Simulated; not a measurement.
# A plane-wave run on AgAuO2

The input, for the program (plane waves, PAW):

```yaml
crystal:
  lattice:
    - [1.600781, 2.767939, -0.009653]
    - [-1.609031, 2.772703, 0.001451]
    - [-0.045289, -0.019313, 13.002939]
  atoms:
    - { symbol: Ag, position: [0.049281, 0.947292, 0.005564] }
    - { symbol: Au, position: [0.946521, 0.009606, 0.507273] }
    - { symbol: O, position: [0.316541, 0.328489, 0.080636] }
    - { symbol: O, position: [0.682209, 0.718198, 0.587949] }
    - { symbol: O, position: [0.34838, 0.300022, 0.412907] }
    - { symbol: O, position: [0.757375, 0.600713, 0.912757] }
    - { symbol: Ag, position: [0.3391, 0.391203, 0.248796] }
    - { symbol: Au, position: [0.664918, 0.675267, 0.751765] }
kpoints:
  mp_grid: { grid: [6, 6, 2], shift: [0.5, 0.5, 0.0] }
magnetization:
  spin_polarized: false
scf:
  occupations: { method: fermi_dirac, width: 0.0119 }
  lower_state_search: "off"
  max_iter: 200
hamiltonian:
  pseudopotentials: { kind: paw }
  xc: pbe
basis:
  ecutwfc: 420
  fft_grid_basis: typed
output:
  forces: true
  stress: true
  eigenvalues: true
  populations: true
  elf: true
  write_potential: true
  volumetric_format: npy
  dos:
    e_range: [-12, 8]
    de: 0.05
    projected: { site_lists: { Ag: [Ag], Au: [Au], O: [O] } }
checkpoint:
  read: saved_state
```

The run starts from an earlier solution of this cell. 

Parts of the output:

```
Pseudopotentials: kind: paw
Pseudopotential: Ag, paw, valence charge 19, recommended cutoff 420 eV (normal), Ag.paw
Pseudopotential: Au, paw, valence charge 19, recommended cutoff 420 eV (normal), Au.paw
Pseudopotential: O, paw, valence charge 6, recommended cutoff 420 eV (normal), O.paw
Functional definition: PBE
  exchange = pbe_x(kappa = kappa, mu = beta*pi^2/3)
  correlation = pbe_c(beta = beta)
Crystal: 8 atoms, lattice volume = 115.623 Å³
Basis set: ecut = 420 eV, 2287 PW (Γ), exchange–correlation on 48×48×180 points (8 copies of the dense FFT grid, shifted against one another)
Bands: 60, of which v1, the nominal top of the filled ones, is band 50 counted from 1 (49 counted from 0)
Symmetry: 1 space group operations
Space group: P1 (ITA 1), of the structure as read, at distance tolerance 4.9e-5 Å
k-points: 36 of 72 (time reversal used)
Initial density: read from a saved state, or passed on in memory by an earlier SCF of this step, an earlier step, the calling program or the single point that the run made first
Functional: x = pbe(κ = 0.804, μ = 0.2195), c = pbe(β = 0.0667)
SCF iter   1: F=—  Δρ=1.94e-3  dr2=2.49e-3
SCF iter   2: F=—  Δρ=4.78e-4  dr2=4.01e-4
SCF iter   3: F=—  Δρ=3.49e-4  dr2=2.62e-4
SCF iter   4: F=—  Δρ=1.79e-4  dr2=5.78e-5
SCF iter   5: F=—  Δρ=1.12e-4  dr2=1.64e-5
SCF iter   6: F=—  Δρ=7.69e-5  dr2=7.18e-6
SCF iter   7: F=—  Δρ=4.67e-5  dr2=2.74e-6
SCF iter   8: F=—  Δρ=2.08e-5  dr2=9.54e-7
SCF iter   9: F=—  Δρ=1.03e-5  dr2=2.57e-7
SCF iter  10: F=-43737.6611 eV  Δρ=4.90e-6  dr2=5.43e-8
Free energy (F): -43737.6611 eV
Harris-Foulkes:  -43737.6611 eV  (|F-HF|=3.45e-8)
Internal energy: -43737.6569 eV  (E = F + TS)
E sigma→0 (E₀):  -43737.6590 eV
Entropy (-TS):   -0.0042 eV (-0.521 meV/atom)
Fermi energy:    11.9975 eV
--- Per-component energies (eV) ---
  E_band       = -1314.2081
  E_kinetic    = 2949.0107
  E_local      = -11281.3203  (includes V_loc(G=0)·N_el)
  E_nonlocal   = 505.8461
  E_hartree    = 4790.3272
  E_xc         = -1113.2200
  E_vxc        = -1386.5694  (∫ρ·V_xc dr)
  E_paw        = -27845.3674  (= ΣΔE_a)
  E_vpaw       = -1681.8359  (= ΣTr[D̂ρ^β])
  E_aug_tail   = 0.0129  (compensation charges beyond the density's cutoff)
  E_ewald      = -11742.9461
  E_smearing   = -0.0042  (= −TS)
--- Forces (eV/Å), atoms counted from 1 ---
  atom   1  Ag    -1.1213     0.2183    -1.6882
  atom   2  Au     1.2209     4.5372    -2.3903
  atom   3  O      0.7774     0.0349     2.0085
  atom   4  O     -0.8659    -3.2865     2.3955
  atom   5  O     -0.5178    -1.4850    -0.0117
  atom   6  O     -0.0641    -0.2427    -0.7235
  atom   7  Ag     0.1985    -0.3645    -0.2645
  atom   8  Au     0.3723     0.5885     0.6738
--- Stress (GPa, compression-positive) ---
       10.7705      -2.3170      -0.7111
       -2.3170      11.8654      -1.1782
       -0.7111      -1.1782      -1.8436
  P = ⅓ Tr σ = 6.9308 GPa (69.308 kbar)
--- Löwdin populations: 8 sites ---
  site symbol       q [e]
     0     Ag     17.7681
     1     Au     17.7015
     2      O      6.8068
     3      O      6.7517
     4      O      6.7974
     5      O      6.7662
     6     Ag     18.4776
     7     Au     18.4775
  spilling = 0.0045 (of n_electrons = 100.0000)
```

Total energies depend on the potentials used, so only differences within one code and one set of settings carry meaning.

Origin: a cell with a point defect, so it need not be a known compound. Caveats: many states at the Fermi level without spin polarisation, so a magnetic state may lie lower; the k mesh is coarse if the cell is a metal; atoms or cell far from equilibrium.

Time and hardware: the run behind this (8 atoms in its input) took 6 s of wall time on 2 threads (processor not recorded). The program was a development build.
